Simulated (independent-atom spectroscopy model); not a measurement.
Microprobe k-ratios of CaCd₂As₂

Material: CaCd₂As₂, density 5.741 g/cm³ (from a cell in the Crystallography Open Database). k-ratios are calculated against notional pure-element standards by Monte Carlo with 8000 tracks; absorption is included, secondary fluorescence is not, and H to Be give no line.

Input settings:

```yaml
task: "epma"
elements: ["Ca", "Cd", "As"]
counts: [1, 2, 2]
density: 5.741   # g/cm^3
beam_energy: 25.0   # keV
take_off_angle: 40   # deg
```

Beam 25 keV at normal incidence, take-off angle 40°.

| line | mass share (%) | k-ratio | k / mass fraction | escaping fraction | mean depth (nm) |
| --- | --- | --- | --- | --- | --- |
| Ca Kα | 9.7 | 0.0793 | 0.82 | 0.65 | 680 |
| Cd Lα | 54.2 | 0.486 | 0.90 | 0.70 | 690 |
| As Lα | 36.1 | 0.185 | 0.51 | 0.26 | 740 |

Run: 1.1 s of CPU time on 1 thread of Intel(R) Xeon(R) Processor @ 2.60GHz (shared host), peak memory 0.87 GiB. The time includes the standards where they had not yet been cached.
